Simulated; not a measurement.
Method: DFT PBE, scalar-relativistic, plane waves, PAW, and for the lanthanide a 4f-in-core norm-conserving potential. All cells share a 770 eV cutoff and Γ-centred k meshes spaced about 0.3 Å⁻¹ or finer (0.25 for metals, 2π included). No spin polarisation in the final relaxations.

All energies are static (0 K, no zero-point motion). All come from trial cells, and lower structures may exist.

Task: Which of these relaxed structures of Er2Si3 is the lowest in energy?
A.

```cif
data_structure
_symmetry_space_group_name_H-M 'R-3m:H'
_symmetry_Int_Tables_number 166
_cell_length_a 4.2711
_cell_length_b 4.2711
_cell_length_c 19.0797
_cell_angle_alpha 90.000
_cell_angle_beta 90.000
_cell_angle_gamma 120.000
_cell_volume 301.42
loop_
_atom_site_label
_atom_site_type_symbol
_atom_site_symmetry_multiplicity
_atom_site_Wyckoff_symbol
_atom_site_fract_x
_atom_site_fract_y
_atom_site_fract_z
_atom_site_occupancy
Er1 Er 6 c 0.66667 0.33333 0.92752 1
Si1 Si 6 c 0.00000 0.00000 0.83630 1
Si2 Si 3 a 0.00000 0.00000 0.00000 1
```

B.

```cif
data_structure
_symmetry_space_group_name_H-M 'P-6m2'
_symmetry_Int_Tables_number 187
_cell_length_a 4.7573
_cell_length_b 4.7573
_cell_length_c 5.4224
_cell_angle_alpha 90.000
_cell_angle_beta 90.000
_cell_angle_gamma 120.000
_cell_volume 106.28
loop_
_atom_site_label
_atom_site_type_symbol
_atom_site_symmetry_multiplicity
_atom_site_Wyckoff_symbol
_atom_site_fract_x
_atom_site_fract_y
_atom_site_fract_z
_atom_site_occupancy
Er1 Er 1 a 0.00000 0.00000 0.00000 1
Er2 Er 1 d 0.33333 0.66667 0.50000 1
Si1 Si 2 i 0.66667 0.33333 0.23637 1
Si2 Si 1 b 0.00000 0.00000 0.50000 1
```

C.

```cif
data_structure
_symmetry_space_group_name_H-M 'P4/mbm'
_symmetry_Int_Tables_number 127
_cell_length_a 7.5782
_cell_length_b 7.5782
_cell_length_c 3.9093
_cell_angle_alpha 90.000
_cell_angle_beta 90.000
_cell_angle_gamma 90.000
_cell_volume 224.51
loop_
_atom_site_label
_atom_site_type_symbol
_atom_site_symmetry_multiplicity
_atom_site_Wyckoff_symbol
_atom_site_fract_x
_atom_site_fract_y
_atom_site_fract_z
_atom_site_occupancy
Er1 Er 4 g 0.81501 0.31501 0.00000 1
Si1 Si 4 h 0.60831 0.10831 0.50000 1
Si2 Si 2 a 0.50000 0.50000 0.00000 1
```

Result: A. It has space group R-3m (No. 166); the next, C, with space group P4/mbm (No. 127), lies 246 meV/atom higher. Counting Si atoms around Er (those within 1.25 times the shortest such distance or 1.15 times the sum of covalent radii, 1.27 where that leaves under three), the lowest has Er 9 and the next has Er 8. The lowest holds Si–Si nets (shortest 2.47 Å); the next holds Si–Si pairs (shortest 2.32 Å).

Cells relaxed within their symmetry can be saddle points. Some structure types and database cells were kept out of the candidates from the start, so a known form may be missing.

The lanthanide is trivalent by construction, without f bands, f moments or other valences.

Cost: 6 of the runs behind this (PBE cell relaxation; inputs of 5 to 10 atoms) took 22 s to 11 min of wall time each (median 3.3 min), on one thread of Arm Neoverse V2. Launch command: `dft run input.yaml --threads 1 --pin off --max-ram 2816MiB --backend cpu --events-out ev --progress --plain --runs-dir out`. The hosts were shared with other jobs. The program was a development build.
